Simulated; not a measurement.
What DFT gives for TlIn

```yaml
crystal:
  lattice:
    - [4.89134, 0.00000, 0.00000]
    - [-2.44567, 4.23602, 0.00000]
    - [0.00000, 0.00000, 6.11693]
  atoms:
    - { symbol: Tl, position: [0.33330, 0.66670, 0.25000] }
    - { symbol: Tl, position: [0.66660, 0.33330, 0.75000] }
    - { symbol: In, position: [0.00000, 0.00000, 0.00000] }
    - { symbol: In, position: [0.00000, 0.00000, 0.50000] }
```

Level: PBE, no spin polarisation; 420 eV; 8×8×6 Γ-centred mesh; fermi-dirac occupations (width 0.0687 eV); the program, fixed geometry.

Is it stable against the elements?

0.12 eV an atom against the elements' usual phases (free molecules for gases, crystals otherwise, with no correction for O₂ or N₂), so at this geometry it isn't bound against them. Relaxing would lower it.

Is the cell too large or too small?

The pressure is 0.8 GPa (compression positive), so with the atoms held at these fractions the cell would first expand.

What do density and ELF say about some of the short contacts?

In–In at 3.06 Å: least valence density 0.19 e/Å³ and ELF 0.33 there. Tl–In at 3.21 Å: least valence density 0.16 e/Å³ and ELF 0.27 there. Both are smooth PAW fields, read partly inside the augmentation spheres.

Metal or insulator?

It is a metal, with about 1.8 states/eV a cell as the mean within 0.25 eV of the Fermi level, mostly In p (45 %) and Tl p (40 %).

How is the charge shared?

Bader charges in e: Tl -0.09, In +0.09. In the mean In gives up most and Tl takes most.

Origin: a known structure type with other elements, at an estimated volume, so it need not be a known compound.

Run time: the run behind this (4 atoms in its input) needed 28 s on one thread (processor not recorded). The program was a development build.
